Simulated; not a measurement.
One stationary structure of Mg. These are PBEsol (plane waves to 420 eV, PAW, scalar-relativistic) values and carry that method's errors.

```cif
data_Mg2
_chemical_formula_sum 'Mg2'
_space_group_name_H-M_alt 'P 1'
_space_group_IT_number 1
_cell_length_a 3.16619
_cell_length_b 3.16619
_cell_length_c 5.18853
_cell_angle_alpha 90.000
_cell_angle_beta 90.000
_cell_angle_gamma 120.000
loop_
_space_group_symop_operation_xyz
  'x, y, z'
loop_
_atom_site_label
_atom_site_type_symbol
_atom_site_fract_x
_atom_site_fract_y
_atom_site_fract_z
_atom_site_occupancy
Mg1 Mg 0.33333 0.66667 0.75000 1
Mg2 Mg 0.66667 0.33333 0.25000 1
```

Find the space group and the Wyckoff positions (tolerance 0.01 Å).

Space group P6₃/mmc (No. 194); a = b = 3.166 Å, c = 5.189 Å, α = β = 90.00°, γ = 120.00°

```
atom  site  symmetry       x       y       z
----  ----  --------  ------  ------  ------
Mg      2d      -6m2  0.6667  0.3333  0.2500
```

This is the hcp (Mg type).

Give the shortest distances between elements (the closest pairs, up to four, under 3.6 Å).

Mg–Mg 3.17 Å.

The volume per atom is 22.52 Å³. The density comes out as 1.79 g/cm³, and there is no band gap (metallic).

No spin polarisation in the result.

The run could not lose the symmetry of its start.

It was reached from a disturbed copy of a Im-3m (No. 229) cell (bcc (W type)), against which it lies -0.03 eV/atom.
